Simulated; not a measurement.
A starting guess for the polar orthorhombic phase of ZrO2 (the ground state is monoclinic):

```yaml
crystal:
  lattice:
    - [5.26000, 0.00000, 0.00000]
    - [0.00000, 5.06800, 0.00000]
    - [0.00000, 0.00000, 5.07700]
  atoms:
    - { symbol: Zr, position: [0.03000, 0.26700, 0.25000] }
    - { symbol: Zr, position: [0.97000, 0.73300, 0.75000] }
    - { symbol: Zr, position: [0.53000, 0.73300, 0.25000] }
    - { symbol: Zr, position: [0.47000, 0.26700, 0.75000] }
    - { symbol: O, position: [0.36100, 0.06800, 0.10600] }
    - { symbol: O, position: [0.63900, 0.93200, 0.60600] }
    - { symbol: O, position: [0.86100, 0.93200, 0.10600] }
    - { symbol: O, position: [0.13900, 0.06800, 0.60600] }
    - { symbol: O, position: [0.22900, 0.53700, 0.00000] }
    - { symbol: O, position: [0.77100, 0.46300, 0.50000] }
    - { symbol: O, position: [0.72900, 0.46300, 0.00000] }
    - { symbol: O, position: [0.27100, 0.53700, 0.50000] }
```

Question: What pressure and largest force component does DFT-r²SCAN with PAW potentials find here?

Answer: 2.5 GPa and 0.19 eV/Å.

Question: Cell and atoms are relaxed under the start's symmetry. What changes?

Answer: The volume grows by 1.0 % and the energy changes by -2 meV/atom; space group Pca2_1. Structure at the end of this relaxation, on a 5×5×5 k-mesh:
```yaml
crystal:
  lattice:
    - [5.28732, 0.00000, 0.00000]
    - [0.00000, 5.07261, 0.00000]
    - [0.00000, 0.00000, 5.09796]
  atoms:
    - { symbol: Zr, position: [0.03059, 0.26640, 0.24884] }
    - { symbol: Zr, position: [0.96941, 0.73360, 0.74884] }
    - { symbol: Zr, position: [0.53059, 0.73360, 0.24884] }
    - { symbol: Zr, position: [0.46941, 0.26640, 0.74884] }
    - { symbol: O, position: [0.36585, 0.06764, 0.10713] }
    - { symbol: O, position: [0.63415, 0.93236, 0.60713] }
    - { symbol: O, position: [0.86585, 0.93236, 0.10713] }
    - { symbol: O, position: [0.13415, 0.06764, 0.60713] }
    - { symbol: O, position: [0.22914, 0.53627, 0.00003] }
    - { symbol: O, position: [0.77086, 0.46373, 0.50003] }
    - { symbol: O, position: [0.72914, 0.46373, 0.00003] }
    - { symbol: O, position: [0.27086, 0.53627, 0.50003] }
```

The cell was relaxed with r²SCAN under the symmetry of its start. The run is not spin-polarised.

Potentials: the later of the program's two PAW sets.
